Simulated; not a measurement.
KNbO$_{3}$:
```cif
data_KNbO3
_chemical_formula_sum 'K1 Nb1 O3'
_space_group_name_H-M_alt 'Pm-3m'
_space_group_IT_number 221
_space_group_name_Hall '-P 4 2 3'
_cell_length_a 3.98651
_cell_length_b 3.98651
_cell_length_c 3.98651
_cell_angle_alpha 90.000
_cell_angle_beta 90.000
_cell_angle_gamma 90.000
loop_
_atom_site_label
_atom_site_type_symbol
_atom_site_symmetry_multiplicity
_atom_site_Wyckoff_symbol
_atom_site_fract_x
_atom_site_fract_y
_atom_site_fract_z
_atom_site_occupancy
K1 K 1 a 0.00000 0.00000 0.00000 1
Nb1 Nb 1 b 0.50000 0.50000 0.50000 1
O1 O 3 c 0.00000 0.50000 0.50000 1
```

Relaxed with PBEsol. Independent-particle spectrum: no excitons, no local fields, no scissors shift; 0.1 eV broadening; ε₁ of the summed bands alone.

Tabulate the dielectric function from PBEsol in a plane-wave PAW code.



| E (eV) | ε₁ xx | ε₂ xx |
|---|---|---|
| 0.0 | 6.42 | 0.00 |
| 0.5 | 6.49 | 0.00 |
| 1.0 | 6.73 | 0.00 |
| 1.5 | 7.25 | 0.00 |
| 2.0 | 8.48 | 0.00 |
| 2.5 | 10.69 | 3.77 |
| 3.0 | 7.78 | 5.49 |
| 3.5 | 6.60 | 5.82 |
| 4.0 | 5.14 | 6.90 |
| 4.5 | 3.70 | 6.82 |
| 5.0 | 2.29 | 7.54 |
| 5.5 | -2.28 | 3.40 |
| 6.0 | 0.75 | 0.56 |
| 6.5 | 2.77 | 2.43 |
| 7.0 | 2.72 | 2.29 |
| 7.5 | 3.50 | 2.70 |
| 8.0 | 3.08 | 4.66 |
| 8.5 | 0.86 | 3.90 |
| 9.0 | 1.54 | 3.33 |
| 9.5 | 1.07 | 3.59 |
| 10.0 | 0.88 | 3.46 |
| 10.5 | -0.28 | 2.83 |
| 11.0 | 0.14 | 2.10 |
| 11.5 | 0.53 | 1.81 |
| 12.0 | 0.88 | 1.97 |

From ε at 2.4 eV (xx: 10.96 + 2.41i), find n, k, the normal reflectivity and the absorption coefficient.

n = 3.33, k = 0.362, R = 29 %, α = 2kE/ħc = 88000 cm⁻¹.

With all bands, ε∞ without local fields is 6.61. DFPT, with local fields, gives 6.44.

This is a known high-temperature phase of the composition, computed here at zero pressure and temperature. The cell was relaxed with PBEsol under the symmetry of its start; whether a distortion lowers the energy is not shown. No spin polarisation was allowed. Spin–orbit coupling is left out wherever it is not named.

Potentials: the later of the program's two PAW sets.
